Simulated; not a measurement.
FGe$_{2}$:
```xyz
6
Lattice="4.1485 0.0000 0.0000 -2.0743 3.5927 0.0000 0.0000 0.0000 41.0000" Properties=species:S:1:pos:R:3 pbc="T T F"
Ge     2.0743     1.1976    18.5220
Ge     0.0000     0.0000    19.2550
Ge     0.0000     0.0000    21.7450
Ge     0.0000     2.3951    22.4780
F      2.0743     1.1976    16.7601
F      0.0000     2.3951    24.2399
```
Free-standing layer in the xy plane with vacuum along z and no interaction between images.

Relaxed with PBE.

Q: Tabulate the total density of states from plane-wave PAW PBE.

A: States/eV per cell of 6 atoms, means over 0.25 eV bins, energy of the bin centre from the Fermi level.

| E (eV) | total |
|---|---|
| -7.85 | 1.07 |
| -7.60 | 0.89 |
| -7.35 | 2.24 |
| -7.10 | 2.37 |
| -6.85 | 2.37 |
| -6.60 | 0.87 |
| -6.35 | 0.86 |
| -6.10 | 0.98 |
| -5.85 | 1.51 |
| -5.60 | 0.06 |
| -5.35 | 0.00 |
| -5.10 | 3.92 |
| -4.85 | 3.74 |
| -4.60 | 6.27 |
| -4.35 | 12.79 |
| -4.10 | 12.11 |
| -3.85 | 4.70 |
| -3.60 | 1.38 |
| -3.35 | 0.96 |
| -3.10 | 0.69 |
| -2.85 | 1.56 |
| -2.60 | 1.99 |
| -2.35 | 2.15 |
| -2.10 | 4.67 |
| -1.85 | 5.46 |
| -1.60 | 3.60 |
| -1.35 | 1.91 |
| -1.10 | 1.72 |
| -0.85 | 1.00 |
| -0.60 | 0.60 |
| -0.35 | 0.48 |
| -0.10 | 0.30 |
| 0.15 | 0.05 |
| 0.40 | 0.09 |
| 0.65 | 0.14 |
| 0.90 | 0.37 |
| 1.15 | 1.41 |
| 1.40 | 2.12 |
| 1.65 | 2.82 |
| 1.90 | 2.44 |
| 2.15 | 2.40 |
| 2.40 | 2.42 |
| 2.65 | 2.26 |
| 2.90 | 2.25 |
| 3.15 | 3.75 |
| 3.40 | 3.98 |
| 3.65 | 3.07 |
| 3.90 | 3.50 |
| 4.15 | 1.90 |
| 4.40 | 2.59 |
| 4.65 | 2.01 |

Space group P-3m1 (diamond (111) sheet of 2 bilayers). The layer was typed in or built on a layer type; whether it exists free-standing was not checked. The PBE relaxation kept the symmetry of its start; whether a distortion lowers the energy is not shown. A small band overlap can be real or an error of a semilocal functional. Spin–orbit coupling is left out wherever it is not named.

Potentials: the later of the program's two PAW sets.
